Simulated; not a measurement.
An input:

Input:
```yaml
crystal:
  lattice:
    - [-2.9027575943, 2.9027575943, 1.5531297751]
    - [2.9027575943, -2.9027575943, 1.5531297751]
    - [2.9027575943, 2.9027575943, -1.5531297751]
  atoms:
    - { symbol: Sn, position: [0.75, 0.25, 0.5] }
    - { symbol: Sn, position: [0.0, 0.0, 0.0] }
kpoints:
  mp_grid: { grid: [15, 15, 15] }
  band_path:
    path:
      - [[0.0, 0.0, 0.0], [0.0, 0.0, 0.5], [-0.5, 0.5, 0.5], [0.0, 0.0, 0.0], [0.321570485, 0.321570485, -0.321570485]]  # Γ-X-M-Γ-Z
      - [[-0.321570485, 0.678429515, 0.321570485], [-0.5, 0.5, 0.5]]  # Z_0-M
      - [[0.0, 0.0, 0.5], [0.25, 0.25, 0.25], [0.0, 0.5, 0.0], [0.0, 0.0, 0.0]]  # X-P-N-Γ
    npoints: 14
basis: { xc_grid: 2 }
hamiltonian:
  xc: lda
  pseudopotentials: { paw: { folder: ./paw }, kind: paw }
scf:
  n_extra_bands: 8
  convergence: { dr2_threshold: 0.0000000001 }
  occupations: { method: gaussian, width: 0.1 }
checkpoint: { write: metal.run }
output:
  forces: true
  stress: true
  eigenvalues: true
  cutoff_correction: 700 eV
  dos:
    e_range: [-15.0, 12.0]
    de: 0.05
    nscf_kmesh: { grid: [23, 23, 23] }
    projected: { site_lists: { cell: [Sn] } }
```

Question: How many symmetry operations and irreducible k-points will the run report?

Answer: 16 operations, 288 of 3375 k-points.

Question: With a cutoff of 420 eV, how many plane waves at Γ?

Answer: 1037.

It took very roughly 60 core-seconds on shared server cores.

Space group I4_1/amd (β-Sn type). The LDA relaxation kept the symmetry of its start. Spin–orbit coupling is left out wherever it is not named.

Potentials: the earlier of the program's two PAW sets. The files were generated under PBE; for other functionals the program regenerates the frozen cores, and for LDA and PBEsol the local potential too.

The program is a plane-wave DFT code.
